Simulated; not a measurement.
## LaPt$_{5}$ single point

The input, for the program (plane waves, PAW):

```yaml
crystal:
  lattice:
    - [2.683302, 4.647611, 0.0]
    - [-2.683302, 4.647611, 0.0]
    - [0.0, 0.0, 4.400254]
  atoms:
    - { symbol: La, position: [0.0, 0.0, 0.0] }
    - { symbol: Pt, position: [0.5, 0.5, 0.5] }
    - { symbol: Pt, position: [0.5, 0.0, 0.5] }
    - { symbol: Pt, position: [0.0, 0.5, 0.5] }
    - { symbol: Pt, position: [0.3333, 0.3334, 0.0] }
    - { symbol: Pt, position: [0.6666, 0.6667, 0.0] }
  symmetry: { tolerance: 0.0003 }
kpoints:
  mp_grid: { grid: [7, 7, 8], shift: [0, 0, 0] }
  band_path:
    path:
      - [0.0, 0.0, 0.0]
      - [0.49999994, -2.4e-07, 0.0]
      - [0.66666643, 0.33333298, 0.0]
      - [0.0, 0.0, 0.0]
      - [0.0, 0.0, 0.5]
      - [0.49999994, -2.4e-07, 0.5]
      - [0.66666643, 0.33333298, 0.5]
      - [0.0, 0.0, 0.5]
      - [0.49999994, -2.4e-07, 0.5]
      - [0.49999994, -2.4e-07, 0.0]
      - [0.66666643, 0.33333298, 0.5]
    npoints: 6
magnetization:
  spin_polarized: false
scf:
  occupations: { method: fermi_dirac, width: 0.0573 }
  lower_state_search: "off"
  max_iter: 200
hamiltonian:
  pseudopotentials: { kind: paw }
  xc: r2scan
basis:
  ecutwfc: 500
  fft_grid_basis: typed
output:
  forces: true
  stress: true
  eigenvalues: true
  bader: true
  populations: true
  elf: true
  write_potential: true
  volumetric_format: npy
  dos:
    e_range: [-12, 8]
    de: 0.05
    projected: { site_lists: { La: [La], Pt: [Pt] } }
checkpoint:
  read: saved_state
```

The saved state is an earlier solution for the same cell, perhaps on another mesh. 

Parts of the output:

```
SCF iter   1: F=-68953.5927 eV  Δρ=3.91e-3  dr2=1.82e-2  dr2_τ=7.72e-3
SCF iter   2: F=-68953.6035 eV  Δρ=1.83e-3  dr2=2.84e-3  dr2_τ=6.64e-4
SCF iter   3: F=-68953.6041 eV  Δρ=6.99e-4  dr2=8.89e-4  dr2_τ=5.04e-5
SCF iter   4: F=-68953.6043 eV  Δρ=2.51e-4  dr2=1.41e-4  dr2_τ=9.72e-6
SCF iter   5: F=-68953.6044 eV  Δρ=1.13e-4  dr2=3.40e-5  dr2_τ=2.27e-6
SCF iter   6: F=-68953.6044 eV  Δρ=3.65e-5  dr2=1.94e-6  dr2_τ=1.03e-7
SCF iter   7: F=-68953.6044 eV  Δρ=1.12e-5  dr2=1.85e-7  dr2_τ=1.27e-8
SCF iter   8: F=-68953.6044 eV  Δρ=3.32e-6  dr2=9.36e-9  dr2_τ=1.06e-9
Free energy (F): -68953.6044 eV
Harris-Foulkes:  -68953.6044 eV  (|F-HF|=4.07e-10)
Internal energy: -68953.5715 eV  (E = F + TS)
E sigma→0 (E₀):  -68953.5879 eV
Entropy (-TS):   -0.0329 eV (-5.476 meV/atom)
Fermi energy:    19.5673 eV
--- Stress (GPa, compression-positive) ---
        4.7397       0.0000       0.0000
        0.0000       4.7397       0.0000
        0.0000       0.0000       2.6708
  P = ⅓ Tr σ = 4.0500 GPa (40.500 kbar)
--- Bader charges: 6 sites ---
  site symbol  charge [e]  shift [e]
     0     La      1.7867     0.0000
     1     Pt     -0.3304     0.0000
     2     Pt     -0.3304     0.0000
     3     Pt     -0.3304     0.0000
     4     Pt     -0.3978     0.0000
     5     Pt     -0.3978     0.0000
```

Origin: a known structure type with other elements, at an estimated volume, so it need not be a known compound. Caveats: f levels without a U or exact exchange are poorly placed.

Cost: the run behind this (6 atoms in its input) took 47 s (wall time) on one thread (processor not recorded). The program was a development build.
